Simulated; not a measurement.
The elements of this relaxed trial crystal are hidden behind letters.

```
lattice vectors (Å)
   3.2482    0.0000    0.0000
   0.0000    4.3746    0.0000
   0.0000    0.0000    6.2225
fractional positions
X 0.0000 0.0000 0.7570
X 0.0000 0.0000 0.2430
X 0.5000 0.5000 0.5000
Z 0.5000 0.5000 0.0000
```

These are results of an electronic-structure code, DFT PBE, scalar-relativistic, plane waves, PAW, not measurements. The final run on the 4-atom cell used 420 eV, a Γ-centred 14×10×8 mesh, 0.10 eV smearing and no spin polarisation.

```
Space group                                : Pmmm (No. 47)
Conventional cell                          : a = 3.248 Å, b = 4.375 Å, c = 6.222 Å
Volume per atom                            : 22.10 Å³
Density                                    : 3.04 g/cm³
Energy over the elements                   : −0.17 eV/atom
Gap on the 14×10×8 mesh of the 4-atom cell : 0 eV (a metal)
```

Energies are uncorrected and count from the elements' standard states at the same level.

Problem. X is a d-block element of period 4 and Z is a p-block element of period 3. Which elements are they?

Solution. X = Sc, Z = Al, so the formula is Sc3Al. Density times volume gives a mean mass of 3.04 × 22.10/1.6605 = 40.5 u per atom, and this set has 40.5 u. Among the elements that the hints allow, noble gases aside, only these give it. Sc on a site of symmetry mm2 is surrounded by 8 Sc at 3.02–3.25 Å and 4 Al at 3.12 Å; Sc on a site of symmetry mmm has 2 Al at 3.11 Å and 10 Sc at 3.16–3.25 Å; around Al lie 10 Sc at 3.11–3.12 Å and 2 Al at 3.25 Å.

The cell is a metal run without spin; a magnetic state may lie lower. A structure relaxed within its symmetry needn't be a true minimum.

Wall times with 4 atoms in the input, where recorded: PBE single point (2 runs), 1.6 to 8.1 s each; PBE cell relaxation, 22 s. They ran on one thread of AMD EPYC 9R45 (Zen 5). Launch command: `dft run input.yaml --threads 1 --pin off --max-ram 3072MiB --backend cpu --events-out ev --progress --plain --runs-dir out`. The times give a sense of scale, and aren't a controlled comparison. The hosts were shared, and the program was a development build.
